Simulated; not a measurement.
**Zn2CdSeS2 and its competing phases**

Theory: DFT PBE, scalar-relativistic, plane waves, PAW. Settings: cutoff 420 eV, Γ-centred meshes spaced at most about 0.3 Å⁻¹, and about 0.25 Å⁻¹ or finer for metals (2π included), Gaussian smearing. No spin polarisation.

The zero of energy is the elements' standard structures at the same level; no fitted shifts are applied.

These are static total energies at zero pressure. No dispersion correction is applied, so the spacing and binding between layers, chains or molecules are poorly described (Zn2CdSeS2 I4/mmm). The reference forms of S and Se are held partly by dispersion forces, which this level lacks.

The competitors are the elements and 21 reference phases of this chemical system (from databases or known types, among them Cd2S, Cd2SeS, CdS, CdS2, CdSe, CdSe2, Zn2SeS, Zn3Cd), relaxed at the same level; other known phases may be missing.

The candidate was reached from: PrCo2B2C type (I4/mmm).

```
Zn Cd Se S
1.0
    -1.95606    1.95606   12.63576
     1.95606   -1.95606   12.63576
     1.95606    1.95606  -12.63576
Zn Cd Se S
2 1 1 2
Direct
  0.75000 0.25000 0.50000
  0.25000 0.75000 0.50000
  0.00000 0.00000 0.00000
  0.50000 0.50000 0.00000
  0.69522 0.69522 0.00000
  0.30478 0.30478 0.00000
```

The lowest competing mixture at this composition:

```tsv
phase	space group	source	share of atoms	ΔE_f (eV/atom)
CdSe	F-43m (No. 216)	Materials Project	0.3333	-0.633
ZnS	F-43m (No. 216)	COD	0.6667	-0.822
```

Question: What are the hull's energy here, the candidate's formation energy and its margin?

Answer: The hull lies at -0.759 eV/atom, the weighted sum of the last column. The candidate has -0.452 eV/atom, which is 0.31 eV/atom above it. The candidate matches no cell in the subsets of the Crystallography Open Database and the Materials Project at hand. A phase this far over the hull is unlikely to be made.
